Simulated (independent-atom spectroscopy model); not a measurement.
Angle-resolved photoemission from 1.6 nm WO₃ on InP

Calculated: angle-resolved photoelectron peak ratio of a uniform film on a substrate, with effective attenuation lengths from TPP-2M inelastic mean free paths (nominal band gaps) corrected for elastic scattering by the single-scattering albedo, Dirac-Hartree-Slater cross sections, magic-angle geometry in the dipole approximation. Angles are from the surface normal. Film WO₃ (7.14 g/cm³) on InP (4.81 g/cm³), photon energy 1486.7 eV, peaks W 4d5/2 (film) and In 3d5/2 (substrate).

Attenuation lengths: 1.76 nm for the film peak in the film, 1.53 nm for the substrate peak in the film and 1.98 nm in the substrate.

The ratio is R = R∞·[1 − exp(−d/(L_f cos θ))]/exp(−d/(L_s cos θ)), with L_f and L_s the first two lengths and R∞ = 0.6123 the ratio of the bulk signals, which holds the third.

```
emission angle (°)  film/substrate ratio
                 0                  1.04
                10                  1.06
                20                  1.15
                30                  1.33
                40                  1.66
                45                  1.94
                50                  2.35
                55                  3.01
```
